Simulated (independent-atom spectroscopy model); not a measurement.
Calculated thin-foil intensities (RBEB ionisation, xraylib yields and rates) for an ideal detector. Only a fixed set of main lines is modelled (Kα, Kβ; from Sc Lℓ, Lη, Lα, Lβ1-4,6,15, Lγ1-3; from Gd Mα and Mβ, which are rough), and Siegbahn partners within 80 eV are merged at their weighted mean. Lines under 0.5 % are left out. Conditions: 60 keV beam, spectrum up to 40 keV.

Problem. Which composition gives this spectrum?

| energy (keV) | relative intensity |
| --- | --- |
| 1.582 | 2.1 |
| 1.649 | 0.78 |
| 1.740 | 88.0 |
| 1.806 | 52.9 |
| 1.836 | 2.4 |
| 1.872 | 22.7 |
| 1.943 | 3.1 |
| 2.503 | 3.7 |
| 2.660 | 1.1 |
| 2.838 | 100.0 |
| 2.990 | 37.0 |
| 3.062 | 8.5 |
| 3.087 | 0.69 |
| 3.172 | 8.1 |
| 3.329 | 3.1 |
| 3.553 | 1.5 |
| 14.142 | 19.3 |
| 15.832 | 3.1 |
| 21.020 | 6.2 |
| 21.177 | 11.7 |
| 23.809 | 3.2 |
| 24.299 | 0.53 |

In this model the signal per atom, relative to the largest, is 1.00 for the peak at 1.806, 0.831 for the peak at 1.740, 0.945 for the peak at 2.838.

A. Sr₂Si₄Pd
B. SrSi₆Pd₆
C. SrSiPd
D. SrSi₂Pd₂

Solution. D. Assignments: 1.582 Sr Lℓ, 1.649 Sr Lη, 1.740 Si Kα1,2, 1.806 Sr Lα1,2, 1.836 Si Kβ1,3, 1.872 Sr Lβ1, 1.943 Sr Lβ3,4, 2.503 Pd Lℓ, 2.660 Pd Lη, 2.838 Pd Lα1,2, 2.990 Pd Lβ1, 3.062 Pd Lβ3,4, 3.087 Pd Lβ6, 3.172 Pd Lβ2,15, 3.329 Pd Lγ1, 3.553 Pd Lγ2,3, 14.142 Sr Kα1,2, 15.832 Sr Kβ1,3, 21.020 Pd Kα2, 21.177 Pd Kα1, 23.809 Pd Kβ1,3, 24.299 Pd Kβ2. Intensity over signal per atom gives Sr 52.9/1.00 ≈ 53, Si 88.0/0.831 ≈ 110, Pd 100.0/0.945 ≈ 110, in the ratio 1 : 2 : 2.
